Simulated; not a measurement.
Each is relaxed and computed with an electronic-structure code at the PBE level (PAW). Which is the only metal?
A) GaAs, P6_422 (Ga on 3c, As on 3d)
B) BAs, P4_2/mnm (B on 4g, As on 4f)
C) GaN, P4_2/mnm (Ga on 4g, N on 4f)
D) GaP, zinc blende

A, GaAs, P6_422 (Ga on 3c, As on 3d). GaAs: metal; BAs: gap 0.80 eV (indirect); GaP: gap 1.58 eV; GaN: gap 1.73 eV. Typed or built starts, not in the databases checked: GaAs, P6_422 (Ga on 3c, As on 3d); BAs, P4_2/mnm (B on 4g, As on 4f); GaN, P4_2/mnm (Ga on 4g, N on 4f). Not the usual ambient phase: GaAs, P6_422 (Ga on 3c, As on 3d); BAs, P4_2/mnm (B on 4g, As on 4f); GaN, P4_2/mnm (Ga on 4g, N on 4f). All cells were relaxed under the symmetry of their starts (and spin orders); stability against distortions was not tested throughout. Scalar-relativistic: spin–orbit coupling is off unless named, which matters more the heavier the elements.

Potentials: the later of the program's two PAW sets.
